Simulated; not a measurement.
Here is the system:

ZnGeP$_{2}$ (chalcopyrite)

```
ZnGeP2
1.0
   -2.71210     2.71210     5.35473
    2.71210    -2.71210     5.35473
    2.71210     2.71210    -5.35473
Zn Ge P
2 2 4
Cartesian
  0.00000   2.71210   2.67736
  0.00000   0.00000   0.00000
  2.71210   0.00000   2.67736
  0.00000   0.00000   5.35473
  1.35605   1.36508  -1.33868
  1.35605   1.34701   4.01605
  4.05911   1.35605   1.33868
 -1.34701   1.35605   6.69341
```

The volume is varied about the relaxed value V₀ at fixed cell shape. The atoms relax within the cell's symmetry.

Calculation: PBEsol (plane waves to 420 eV, PAW, scalar-relativistic). k mesh 9×9×9 (Γ-centred), Fermi-Dirac smearing 0.05 eV. E stands for the smeared free energy. Stress and pressure are positive under compression. With the shape held, the modulus is that of even scaling; a crystal free to change shape is softer. Relaxed ZnGeP2 has the space group of a phase filed in the COD or a table of measured cells, and wasn't matched to it further. ZnGeP2 was relaxed with its symmetry unable to fall. ΔE is measured from the relaxed starting cell.

The scan covers V/V₀ from 0.940 to 1.060 in 13 points.

### Question
What is ΔE at V/V₀ = 0.940?

### Answer
20.7 meV/atom.

### Question
What is ΔE at V/V₀ = 1.060?

### Answer
16.5 meV/atom.

### Question
What pressure does the cell carry at V/V₀ = 0.940?

### Answer
5.93 GPa.

(Under strain, the slope of the energy per volume gives the stress and its curvature an elastic modulus.)
